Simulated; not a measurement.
Li₂ZrN₂:
```xyz
5
Lattice="3.2789 0.0000 0.0000 -1.6395 2.8396 0.0000 0.0000 0.0000 5.4279" Properties=species:S:1:pos:R:3 pbc="T T T"
Li     1.6395     0.9465     2.0854
Li     0.0000     1.8931     3.3425
Zr     0.0000     0.0000     0.0000
N      1.6395     0.9465     4.2174
N      0.0000     1.8931     1.2105
```

This is the r²SCAN-relaxed structure. Tensor components refer to the Cartesian frame of this cell.

Problem. All from r²SCAN in a plane-wave PAW code, unless another level is named. Give the hole effective mass, band 2 of 2 at the edge.

Solution. 0.26 along x, 2.5 along z (mₑ).

Problem. What about the gap with spin–orbit coupling?

Solution. 2.11 eV.

Problem. What about the HSE06 gap on the r²SCAN cell?

Solution. 2.77 eV.

Problem. Next, the band gap?

Solution. 2.12 eV (indirect).

Problem. Predict the smallest direct gap on the standard path.

Solution. 2.80 eV.

Space group P-3m1. The workflow started from a Materials Project entry (that database holds measured and hypothetical structures alike); the Crystallography Open Database copy checked does not list it. Its standing as an ambient phase is unchecked. Symmetry was held in the r²SCAN relaxation; whether a distortion lowers the energy is not shown. No spin polarisation was allowed. Spin–orbit coupling is left out wherever it is not named.

Potentials: the later of the program's two PAW sets.
